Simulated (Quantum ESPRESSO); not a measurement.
Cs$_{3}$BiCl$_{6}$, space group Fm-3m (No. 225):

```xyz
10
Lattice="0.0000 5.9982 5.9982 5.9982 0.0000 5.9982 5.9982 5.9982 0.0000" Properties=species:S:1:pos:R:3 pbc="T T T"
Cs     8.9973     8.9973     8.9973
Cs     2.9991     2.9991     2.9991
Cs     5.9982     5.9982     5.9982
Bi     0.0000     0.0000     0.0000
Cl     2.7234     5.9982     5.9982
Cl     9.2729     5.9982     5.9982
Cl     5.9982     2.7234     5.9982
Cl     5.9982     9.2729     5.9982
Cl     5.9982     5.9982     2.7234
Cl     5.9982     5.9982     9.2729
```
The cell comes from the Materials Project (a computed structure). It is Cs3BiCl6 in Fm-3m; whether this form has been observed was not checked. Stability against distortions was not tested.

```json
[
 {"site": "Cs1", "Wyckoff letter": "c", "site symmetry": "-43m"},
 {"site": "Cs2", "Wyckoff letter": "b", "site symmetry": "m-3m"},
 {"site": "Bi", "Wyckoff letter": "a", "site symmetry": "m-3m"},
 {"site": "Cl", "Wyckoff letter": "e", "site symmetry": "4mm"}
]
```

Cores are frozen. Against all-electron runs on small test molecules, this scheme's |Vzz| missed by −3 to −9 % on Cl.

Where does symmetry force the field gradient to vanish or to be axial, and what does PBE PAW (JTH datasets; density from pw.x of a modified build of Quantum ESPRESSO, gradients reconstructed from it by a script) give?


```tsv
site	by symmetry	Vzz (a.u.)	η_Q
Cs1	vanishes (cubic site)	0	–
Cs2	vanishes (cubic site)	0	–
Bi	vanishes (cubic site)	0	–
Cl	axial, η = 0 (an axis of order 3 or more)	0.862	0.00
```
